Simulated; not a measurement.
In$_{2}$Se$_{3}$ (P3m1), relaxed with PBE+D3(BJ) (plane waves, PAW): a = b = 3.9254 Å, c = 9.4249 Å, α = β = 90.00°, γ = 120.00°.

- gap (eV): none
- ΔH_f (eV/atom): -0.38

Question: The same phase is relaxed and computed with r²SCAN+D4 in the same code. What are the cell and these values now?

Answer: a = 3.912 Å, b = 3.912 Å, c = 9.798 Å, α = 90.00°, β = 90.00°, γ = 120.00°.

* **gap (eV)**: 0.52
* **ΔH_f (eV/atom)**: -0.54

The In2Se3 cell (P3m1, Pearson symbol hP5) is hypothetical: In and Se were put on the sites of a known structure type. It was not found in the databases checked, and its values are not those of the known In2Se3 phases. All cells were relaxed under the symmetry of their starts (and spin orders); stability against distortions was not tested throughout. Spin–orbit coupling is left out wherever it is not named.

Potentials: the earlier of the program's two PAW sets. The files were generated under PBE; for other functionals the program regenerates the frozen cores, and for LDA and PBEsol the local potential too.

The program is a plane-wave DFT code.

Formation energies count from the lowest solids of the elements computed at the same level, not from gases.
